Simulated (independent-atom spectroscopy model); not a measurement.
**X-ray reflectivity of TiSi₂ / SrTiO₃**

Calculated: specular X-ray reflectivity by Parratt recursion with Névot-Croce roughness and Henke factors; no beam divergence or background; θ is the grazing angle of incidence, not 2θ. Photon energy 17479.3 eV; layers from the top.

| layer | density (g/cm³) | thickness (nm) | roughness of its top (nm) |
| --- | --- | --- | --- |
| TiSi₂ | 3.94 | 2.48 | 0.75 |
| SrTiO₃ | 5.12 | substrate | 0.6 |

```
θ (°)  log₁₀ R
  0.1    -0.03
 0.15    -0.54
  0.2    -1.62
 0.25    -2.26
  0.3    -2.79
 0.35    -3.26
  0.4    -3.69
 0.45    -4.05
  0.5    -4.33
 0.55    -4.55
  0.6    -4.73
 0.65    -4.90
  0.7    -5.09
 0.75    -5.30
  0.8    -5.54
 0.85    -5.80
  0.9    -6.09
 0.95    -6.42
    1    -6.79
 1.05    -7.20
  1.1    -7.69
 1.15    -8.28
```

The reflectivity stays below one half from 0.15° on. Away from its ends the grid shows no minima deeper than 0.02 in log₁₀ R, and log₁₀ R is -8.3 at 1.15°.
